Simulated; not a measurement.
Turning moments in Zr2Ni

We look at Zr2Ni: a measured crystal structure (space group I4/mcm), with 6 atoms per cell. Source: COD entry 1539772; the sample's temperature and pressure aren't taken into account, and it need not be the stable phase.

```
CELL_PARAMETERS angstrom
-3.24375 3.24375 2.63280
3.24375 -3.24375 2.63280
3.24375 3.24375 -2.63280
ATOMIC_POSITIONS crystal
Zr 0.16410 0.66410 0.82820
Zr 0.66410 0.83590 0.50000
Zr 0.83590 0.33590 0.17180
Zr 0.33590 0.16410 0.50000
Ni 0.75000 0.75000 0.00000
Ni 0.25000 0.25000 0.00000
```

Site labels below count the atoms in this order, from 1.

Level of theory: DFT, LDA, PAW, plane waves, scalar-relativistic.

```yaml
Plane-wave_cutoff: 420 eV
k-point_mesh: 4×4×3 (Γ-centred)
Occupations: Fermi–Dirac smearing, 0.05 eV
```

Site moments are integrals over atomic spheres and don't add up to the total.

The mesh has less symmetry than the lattice, which lowers the symmetry of the run.

Spins are non-collinear; moments are vectors (x, y, z) in μB. Without spin–orbit coupling a common rotation of all moments costs nothing, so only their relative directions matter.

A converged state need not be the lowest one of the cell; “lowest” counts the 8 runs made.

Command:
```sh
dft run input.yaml --threads 4 --pin off --max-ram 9216MiB --backend cpu --events-out ev --progress --plain --runs-dir out
```

Machine: 4 threads of Intel(R) Xeon(R) 6975P-C (Granite Rapids), on a shared host.

A converged run took 16 to 31 s.

Starts tried: parallel moments along z; opposed moments +- along z; two moments 90 degrees apart; moments in random directions; moments +- canted by 20 degrees; parallel moments fanned out by 30 degrees; moments in random directions, preconditioner LDOS.

Question: Which state comes out lowest, and is it collinear?

Answer: Non-magnetic: no moments. It was reached from: parallel moments fanned out by 30 degrees; moments in random directions; moments in random directions, preconditioner LDOS; parallel moments along z; moments +- canted by 20 degrees; two moments 90 degrees apart; opposed moments +- along z.
